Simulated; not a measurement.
ScSiCN:
```yaml
crystal:
  lattice:
    - [3.29423, 0.00000, 0.00000]
    - [-1.64711, 2.85288, 0.00000]
    - [0.00000, 0.00000, 5.16346]
  atoms:
    - { symbol: Sc, position: [0.33333, 0.66667, 0.52473] }
    - { symbol: Si, position: [0.66667, 0.33333, 0.99492] }
    - { symbol: C, position: [0.33333, 0.66667, 0.08175] }
    - { symbol: N, position: [0.66667, 0.33333, 0.64859] }
```

Relaxed with PBEsol. Independent-particle spectrum: no excitons, no local fields, no scissors shift; 0.1 eV broadening; ε₁ of the summed bands alone.

### Question
Tabulate the dielectric function from plane-wave PAW PBEsol.

### Answer


```csv
E (eV),ε₁ xx,ε₂ xx,ε₁ zz,ε₂ zz
0.0,8.37,0.00,8.21,0.00
0.5,8.46,0.00,8.30,0.00
1.0,8.77,0.00,8.57,0.00
1.5,9.47,0.00,9.14,0.00
2.0,11.62,1.30,10.40,0.04
2.5,10.86,3.68,14.22,1.20
3.0,7.01,2.81,6.81,6.58
3.5,10.26,2.46,7.56,3.15
4.0,10.73,4.35,10.41,2.85
4.5,11.56,7.49,15.15,8.09
5.0,12.34,10.85,9.66,14.71
5.5,1.46,13.25,1.79,15.87
6.0,5.29,10.94,-2.77,10.05
6.5,-1.62,10.95,-2.03,7.96
7.0,0.13,9.25,-1.99,7.34
7.5,-1.15,7.82,-1.83,3.95
8.0,-0.94,6.31,-0.97,4.15
8.5,-1.19,8.01,-0.82,5.04
9.0,-2.34,6.25,-0.89,3.36
9.5,-3.55,4.69,-0.90,3.49
10.0,-2.77,3.23,-1.00,2.25
10.5,-2.33,2.92,-0.14,2.48
11.0,-2.33,2.50,0.10,2.40
11.5,-2.08,2.11,0.99,3.39
12.0,-1.55,1.36,0.19,4.60
```

### Question
From ε at 2.5 eV (xx: 10.86 + 3.68i), find n, k, the normal reflectivity and the absorption coefficient.

### Answer
n = 3.34, k = 0.551, R = 30 %, α = 2kE/ħc = 140000 cm⁻¹.

With all bands, ε∞ without local fields is 8.47 (xx = yy), 8.31 (zz). DFPT, with local fields, gives 8.02 (xx = yy), 7.82 (zz).

Space group P3m1. The start of the workflow was typed in or built on a structure type; neither database checked (COD, Materials Project) lists it. Whether it is the stable phase at ambient conditions was not checked. Symmetry was held in the PBEsol relaxation; its stability against distortions is not shown here. The run is not spin-polarised. The volume moved by -18 % from the start of the relaxation.

Potentials: the earlier of the program's two PAW sets. The files were generated under PBE; for other functionals the program regenerates the frozen cores, and for LDA and PBEsol the local potential too.
